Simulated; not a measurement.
K2S:
```
CELL_PARAMETERS angstrom
      0.00000     3.70313     3.70313
      3.70313     0.00000     3.70313
      3.70313     3.70313     0.00000
ATOMIC_POSITIONS crystal
  K  0.25000 0.25000 0.25000
  K  0.75000 0.75000 0.75000
  S  0.00000 0.00000 0.00000
```

Relaxed with r²SCAN.

Q: Which orbitals make up the states near the band edges at the r²SCAN level (PAW)?

A: Top 1 eV of the valence band: S 3p 90 %, K 4s 7 %. Bottom 1 eV of the conduction band: K 4s 63 %, S 3s 13 %, S 3p 9 %, outside the projected shells 12 %. Projections are on Löwdin-orthogonalised atomic valence shells; empty p or d shells of many metals are not among them.

Q: Tabulate the density of states.

A: States/eV per cell of 3 atoms, in 0.25 eV bins, energy from the valence-band maximum.

| E (eV) | total | S 3p | K 4s | S 3s |
|---|---|---|---|---|
| -7.85 | 0.00 | 0.00 | 0.00 | 0.00 |
| -7.60 | 0.00 | 0.00 | 0.00 | 0.00 |
| -7.35 | 0.00 | 0.00 | 0.00 | 0.00 |
| -7.10 | 0.00 | 0.00 | 0.00 | 0.00 |
| -6.85 | 0.00 | 0.00 | 0.00 | 0.00 |
| -6.60 | 0.00 | 0.00 | 0.00 | 0.00 |
| -6.35 | 0.00 | 0.00 | 0.00 | 0.00 |
| -6.10 | 0.00 | 0.00 | 0.00 | 0.00 |
| -5.85 | 0.00 | 0.00 | 0.00 | 0.00 |
| -5.60 | 0.00 | 0.00 | 0.00 | 0.00 |
| -5.35 | 0.00 | 0.00 | 0.00 | 0.00 |
| -5.10 | 0.00 | 0.00 | 0.00 | 0.00 |
| -4.85 | 0.00 | 0.00 | 0.00 | 0.00 |
| -4.60 | 0.00 | 0.00 | 0.00 | 0.00 |
| -4.35 | 0.00 | 0.00 | 0.00 | 0.00 |
| -4.10 | 0.00 | 0.00 | 0.00 | 0.00 |
| -3.85 | 0.00 | 0.00 | 0.00 | 0.00 |
| -3.60 | 0.00 | 0.00 | 0.00 | 0.00 |
| -3.35 | 0.00 | 0.00 | 0.00 | 0.00 |
| -3.10 | 0.00 | 0.00 | 0.00 | 0.00 |
| -2.85 | 0.00 | 0.00 | 0.00 | 0.00 |
| -2.60 | 0.00 | 0.00 | 0.00 | 0.00 |
| -2.35 | 0.00 | 0.00 | 0.00 | 0.00 |
| -2.10 | 0.00 | 0.00 | 0.00 | 0.00 |
| -1.85 | 0.00 | 0.00 | 0.00 | 0.00 |
| -1.60 | 0.00 | 0.00 | 0.00 | 0.00 |
| -1.35 | 0.00 | 0.00 | 0.00 | 0.00 |
| -1.10 | 0.00 | 0.00 | 0.00 | 0.00 |
| -0.85 | 0.00 | 0.00 | 0.00 | 0.00 |
| -0.60 | 6.13 | 4.93 | 1.01 | 0.03 |
| -0.35 | 3.36 | 2.89 | 0.36 | 0.01 |
| -0.10 | 14.52 | 13.77 | 0.20 | 0.00 |
| 0.15 | 0.00 | 0.00 | 0.00 | 0.00 |
| 0.40 | 0.00 | 0.00 | 0.00 | 0.00 |
| 0.65 | 0.00 | 0.00 | 0.00 | 0.00 |
| 0.90 | 0.00 | 0.00 | 0.00 | 0.00 |
| 1.15 | 0.00 | 0.00 | 0.00 | 0.00 |
| 1.40 | 0.00 | 0.00 | 0.00 | 0.00 |
| 1.65 | 0.00 | 0.00 | 0.00 | 0.00 |
| 1.90 | 0.00 | 0.00 | 0.00 | 0.00 |
| 2.15 | 0.00 | 0.00 | 0.00 | 0.00 |
| 2.40 | 0.00 | 0.00 | 0.00 | 0.00 |
| 2.65 | 0.00 | 0.00 | 0.00 | 0.00 |
| 2.90 | 0.05 | 0.00 | 0.03 | 0.01 |
| 3.15 | 0.12 | 0.01 | 0.08 | 0.02 |
| 3.40 | 0.19 | 0.02 | 0.13 | 0.03 |
| 3.65 | 0.34 | 0.03 | 0.19 | 0.04 |
| 3.90 | 2.03 | 0.10 | 0.51 | 0.06 |
| 4.15 | 3.04 | 0.26 | 1.13 | 0.10 |
| 4.40 | 1.72 | 0.19 | 0.79 | 0.05 |
| 4.65 | 0.48 | 0.07 | 0.25 | 0.01 |
| 4.90 | 0.04 | 0.01 | 0.02 | 0.00 |
| 5.15 | 0.00 | 0.00 | 0.00 | 0.00 |
| 5.40 | 0.00 | 0.00 | 0.00 | 0.00 |
| 5.65 | 1.32 | 0.02 | 0.30 | 0.04 |
| 5.90 | 4.11 | 0.10 | 1.45 | 0.13 |
| 6.15 | 4.39 | 0.13 | 1.35 | 0.05 |
| 6.40 | 4.76 | 0.12 | 0.85 | 0.01 |
| 6.65 | 3.77 | 0.18 | 1.18 | 0.02 |
| 6.90 | 3.11 | 0.09 | 0.81 | 0.01 |
| 7.15 | 1.77 | 0.02 | 0.24 | 0.00 |
| 7.40 | 0.71 | 0.01 | 0.07 | 0.00 |
| 7.65 | 5.30 | 0.03 | 0.36 | 0.02 |

Space group Fm-3m (anti-fluorite). Symmetry was held in the r²SCAN relaxation; of distortions, only those at the zone centre were tested.

Potentials: the later of the program's two PAW sets.
